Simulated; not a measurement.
Unnamed-code input:

Unnamed-code input:
```yaml
crystal:
  lattice:
    - [-1.8373732532, 1.8373732532, 4.0224566337]
    - [1.8373732532, -1.8373732532, 4.0224566337]
    - [1.8373732532, 1.8373732532, -4.0224566337]
  atoms:
    - { symbol: Zn, position: [0.75, 0.25, 0.5] }
    - { symbol: Zn, position: [0.25, 0.75, 0.5] }
    - { symbol: Zn, position: [0.5, 0.5, 0.0] }
    - { symbol: Ir, position: [0.0, 0.0, 0.0] }
kpoints:
  mp_grid: { grid: [16, 16, 16] }
  band_path:
    path:
      - [[0.0, 0.0, 0.0], [0.0, 0.0, 0.5], [0.25, 0.25, 0.25], [0.0, 0.5, 0.0], [0.0, 0.0, 0.0], [0.5, 0.5, -0.5], [0.3021617373, 0.6978382627, -0.3021617373]]  # Γ-X-P-N-Γ-M-S
      - [[-0.3021617373, 0.3021617373, 0.3021617373], [0.0, 0.0, 0.0]]  # S_0-Γ
      - [[0.0, 0.0, 0.5], [-0.1043234746, 0.1043234746, 0.5]]  # X-R
      - [[0.5, 0.5, -0.1043234746], [0.5, 0.5, -0.5]]  # G-M
    npoints: 12
hamiltonian:
  xc: r2scan
  pseudopotentials: { kind: paw }
scf:
  n_extra_bands: 8
  convergence: { dr2_threshold: 0.0000000001 }
  occupations: { method: gaussian, width: 0.1 }
checkpoint: { write: metal.run }
output:
  forces: true
  stress: true
  eigenvalues: true
  cutoff_correction: 700 eV
  dos:
    e_range: [-15.0, 12.0]
    de: 0.05
    nscf_kmesh: { grid: [24, 24, 24] }
    projected: { site_lists: { cell: [Ir, Zn] } }
```

Output (shortened):

```
Pseudopotentials: kind: paw
Pseudopotential: Zn, paw, valence charge 12
Pseudopotential: Ir, paw, valence charge 17
Functional definition: r2SCAN
Crystal: 4 atoms, lattice volume = 54.318 Å³
Basis set: ecut = 500 eV, 1363 PW (Γ), exchange–correlation on 144×144×144 points (64 copies of the dense FFT grid, shifted against one another)
Bands: 35, of which v1, the nominal top of the filled ones, is band 27 counted from 1 (26 counted from 0)
Symmetry: 16 space group operations
Space group: I4/mmm (ITA 139), of the structure as read, at distance tolerance 3.8e-5 Å
k-points: 349 of 4096
PAW frozen core: Zn, regenerated for the run's functional
PAW frozen core: Ir, regenerated for the run's functional
Initial wavefunctions: pseudopotential atomic-orbital guess
Eigensolver: davidson
Functional: x = r2scan, c = r2scan; τ floored in thin density (d = 2e-4 eV/Å³)
SCF iter   1: F=—  HF=-21926.792985 eV  |F-HF|=—  |Δ(HF+E_count)|=         —  Δρ=2.07e-2  dr2=1.20e-1  dr2_τ=4.02e-2  ethr=1.77e-3  ⟨swp⟩=6.5  Hψ=53207  notcnv=0  defer=208
all-band conjugate gradients solve this SCF's bands
preconditioner: auto → Kerker (q_TF=auto, 2.717 Å⁻¹)
SCF iter   2: F=—  HF=-21926.796076 eV  |F-HF|=—  |Δ(HF+E_count)|=   3.09e-3  Δρ=3.72e-3  dr2=7.63e-3  dr2_τ=8.38e-4  ethr=2.26e-4  ⟨swp⟩=2.0  Hψ=24914  notcnv=0  defer=910
SCF iter   3: F=—  HF=-21926.793303 eV  |F-HF|=—  |Δ(HF+E_count)|=   2.77e-3  Δρ=4.43e-3  dr2=5.71e-3  dr2_τ=3.16e-4  ethr=1.44e-5  ⟨swp⟩=2.0  Hψ=20757  notcnv=0  defer=910
SCF iter   4: F=—  HF=-21926.792199 eV  |F-HF|=—  |Δ(HF+E_count)|=   1.10e-3  Δρ=1.61e-3  dr2=1.22e-3  dr2_τ=1.51e-4  ethr=1.08e-5  ⟨swp⟩=1.6  Hψ=15518  notcnv=0  defer=910
SCF iter   5: F=—  HF=-21926.791971 eV  |F-HF|=—  |Δ(HF+E_count)|=   2.28e-4  Δρ=3.54e-4  dr2=7.91e-5  dr2_τ=1.36e-6  ethr=2.30e-6  ⟨swp⟩=2.7  Hψ=19773  notcnv=0  defer=910
SCF iter   6: F=—  HF=-21926.792041 eV  |F-HF|=—  |Δ(HF+E_count)|=   6.95e-5  Δρ=1.81e-4  dr2=2.43e-5  dr2_τ=3.42e-7  ethr=1.49e-7  ⟨swp⟩=2.0  Hψ=18375  notcnv=0  defer=910
SCF iter   7: F=—  HF=-21926.792040 eV  |F-HF|=—  |Δ(HF+E_count)|=   3.12e-7  Δρ=1.05e-4  dr2=6.14e-6  dr2_τ=8.70e-8  ethr=4.59e-8  ⟨swp⟩=2.0  Hψ=18555  notcnv=0  defer=910
SCF iter   8: F=—  HF=-21926.792041 eV  |F-HF|=—  |Δ(HF+E_count)|=   4.10e-7  Δρ=4.66e-5  dr2=1.08e-6  dr2_τ=7.20e-8  ethr=1.16e-8  ⟨swp⟩=2.0  Hψ=19196  notcnv=0  defer=910
SCF iter  12: F=-21926.792039 eV  HF=-21926.792039 eV  |F-HF|=1.16e-10  |Δ(HF+E_count)|=  4.95e-10  Δρ=4.31e-7  dr2=6.40e-11  dr2_τ=8.65e-13  ethr=1.00e-12  ⟨swp⟩=9.6  Hψ=65917  notcnv=0
SCF 1 converged in 12 iterations: F = -21926.792039 eV  dr2 = 6.40e-11
NSCF: frozen V_eff on 112 k-points
NSCF: frozen V_eff on 1063 k-points
SCF converged after 12 iterations
Free energy (F): -21926.792039 eV
Harris-Foulkes:  -21926.792039 eV  (|F-HF|=1.16e-10)
Internal energy: -21926.785829 eV  (E = F + TS)
E sigma→0 (E₀):  -21926.788934 eV
Entropy (-TS):   -0.006210 eV (-1.553 meV/atom)
Estimated correction to a cutoff of 700 eV: -0.003465 eV
Fermi energy:    15.456736 eV
--- Per-component energies (eV) ---
  E_band       = 58.376456
  E_kinetic    = 1019.487251
  E_local      = -5528.483061  (includes V_loc(G=0)·N_el)
  E_nonlocal   = 1918.064711
  E_hartree    = 2286.513007
  E_xc         = -631.094304
  E_vxc        = -500.769696  (∫ρ·V_xc dr)
  E_paw        = -14789.805799  (= ΣΔE_a)
  E_vpaw       = -1453.561837  (= ΣTr[D̂ρ^β])
  E_aug_tail   = -0.000163  (compensation charges beyond the density's cutoff)
  E_vtau       = 30.613859  (kinetic-family band-sum trace: ∫τ·v_τ [+ j·A + Jᵃ·Aᵃ] dr)
  E_ewald      = -6200.602721
  E_core_change = -0.864750  (= ΣΔE_core)
  E_smearing   = -0.006210  (= −TS)
  E_closure    =  0.000000  (closes the sum)
  Σ components = -21926.792039   (vs F -21926.792039, Δ=0.00e0)
  [band-id]    e_kinetic+e_local+e_nonlocal+2·e_hartree+e_vxc+e_vpaw+e_augmentation_tail+e_vtau = 58.377077   (vs E_band 58.376456, Δ=6.21e-4)
--- Forces (eV/Å), atoms counted from 1 ---
  atom   1  Zn     0.00000000     0.00000000     0.00000000
  atom   2  Zn     0.00000000     0.00000000     0.00000000
  atom   3  Zn     0.00000000     0.00000000     0.00000000
  atom   4  Ir     0.00000000     0.00000000     0.00000000
  max |Σ_I F_I| component: 6.94e-17 eV/Å
--- Stress (GPa, compression-positive) ---
        0.000276       0.000000       0.000000
        0.000000       0.000276       0.000000
        0.000000       0.000000      -0.000703
  P = ⅓ Tr σ = -0.0001 GPa (-0.001 kbar)
  The stress holds the Pulay correction. Without it, at fixed plane waves, as pw.x and ABINIT print it: P = -0.0727 GPa
  The stress includes an estimate of the error left by incomplete SCF convergence (largest component -0.0001 GPa).
--- Band table (eV; the first three rows and the last of 349) ---
  k-point 0: bands = ["-77.9814", "-34.2977", "-34.2977", "-34.2884", "4.3981", "7.0400", "7.1757", "7.3504", "7.6113", "7.8254", "7.8254", "7.8576", "7.8576", "7.9263", "8.2537", "8.4443", "8.4443", "8.4518", "8.6093", "8.9260", "12.3158", "12.5839", "12.9459", "12.9459", "14.3187", "14.4862", "20.0216", "20.0216", "20.1915", "20.5597", "21.0553", "21.0553", "21.8472", "23.5817", "25.8189"]
  k-point 1: bands = ["-77.9814", "-34.2983", "-34.2982", "-34.2883", "4.5014", "7.0744", "7.2012", "7.3759", "7.6380", "7.7975", "7.8394", "7.8480", "7.8624", "7.9461", "8.2599", "8.4075", "8.4210", "8.4777", "8.5949", "8.8918", "12.3516", "12.5638", "12.6796", "12.8720", "14.3032", "14.7130", "19.6651", "19.8262", "19.9749", "19.9750", "20.1991", "21.9434", "23.0418", "24.3271", "25.8679"]
  k-point 2: bands = ["-77.9813", "-34.3001", "-34.2997", "-34.2881", "4.8060", "7.1541", "7.2898", "7.4498", "7.7103", "7.7233", "7.7804", "7.8719", "7.9163", "7.9968", "8.2749", "8.3555", "8.3770", "8.4627", "8.5542", "8.8148", "12.2613", "12.4595", "12.5181", "12.6803", "13.8070", "15.4958", "18.7217", "19.1269", "19.2799", "19.4632", "20.2068", "23.3265", "24.6576", "24.9108", "26.0438"]
  k-point 348: bands = ["-77.9814", "-34.2977", "-34.2977", "-34.2896", "6.6687", "6.7073", "7.0156", "7.1519", "7.2326", "7.2326", "7.3860", "7.7249", "8.3984", "8.4147", "8.4184", "8.4184", "8.5695", "8.5695", "8.6142", "8.7235", "8.9259", "12.7371", "13.6166", "14.0578", "14.0578", "14.4449", "15.9834", "15.9834", "21.5283", "22.4743", "24.5943", "25.1983", "25.1983", "26.0179", "29.4841"]
  band table: 35 of 35 bands, residual norms ≤ 1.0e-3 eV
```

Cost: about 5 core-minutes (a rough figure) on shared cores.

The first step of the workflow began from a Materials Project structure, measured or hypothetical; the Crystallography Open Database copy checked does not list it. With Zn and Ir taken as one species the sites form a tetragonally stretched fcc lattice, so the cell may be an ordered model of a mixed-site phase. Its standing as an ambient phase is unchecked. The cell was relaxed with r²SCAN under the symmetry of its start; whether a distortion lowers the energy is not shown. No spin polarisation was allowed. Axis ratios of metals converge slowly with the k-mesh, so a and c are less sure than the volume. Scalar-relativistic: spin–orbit coupling is off unless named, which matters more the heavier the elements.

Potentials: the later of the program's two PAW sets.

The unnamed code is a plane-wave DFT program.
